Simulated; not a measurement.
Question: BAsO4 in space group I-4 (No. 82; B on 2d, As on 2a, O on 8g) is relaxed with DFT-r²SCAN with PAW potentials. What lattice parameters of the conventional cell result?

Answer: a = 4.486 Å, c = 6.812 Å.

Question: Give the free coordinates with the occupied sites.

Answer: In one choice of origin and axes:

| atom | site | symmetry | x | y | z |
|---|---|---|---|---|---|
| B | 2d | -4.. | 0.5000 | 0.0000 | 0.2500 |
| As | 2a | -4.. | 0.0000 | 0.0000 | 0.0000 |
| O | 8g | 1 | 0.3421 | 0.2246 | 0.3675 |

Question: Is it a metal or does it have a gap at this level?

Answer: A gap of 5.52 eV, indirect.

The workflow started from a Materials Project entry (that database holds measured and hypothetical structures alike); the Crystallography Open Database files this formula in space group No. 82, but the cells were not matched. Its standing as an ambient phase is unchecked. Symmetry was held in the r²SCAN relaxation; whether a distortion lowers the energy is not shown. Spin–orbit coupling is left out wherever it is not named.

Potentials: the later of the program's two PAW sets.
